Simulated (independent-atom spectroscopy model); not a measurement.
Simulated ion backscattering from a thin film (Rutherford cross sections with L'Ecuyer screening, mean atomic weights, no energy loss or resonances); ideal resolution, and atoms about as light as the ion give no peak. Conditions: 1.5 MeV ⁴He ions, scattering angle 150°.

Question: Which composition gives this spectrum?

| energy (keV) | relative intensity |
| --- | --- |
| 1294 | 100.0 |
| 1347 | 83.7 |

In this model the signal per atom, relative to the largest, is 0.598 for the peak at 1294, 1.00 for the peak at 1347.

A. La₅Ru₂
B. La₃Ru
C. LaRu₂
D. La₂Ru

Answer: C. Assignments: 1294 Ru, 1347 La. Intensity over signal per atom gives Ru 100.0/0.598 ≈ 170, La 83.7/1.00 ≈ 84, in the ratio 2 : 1.
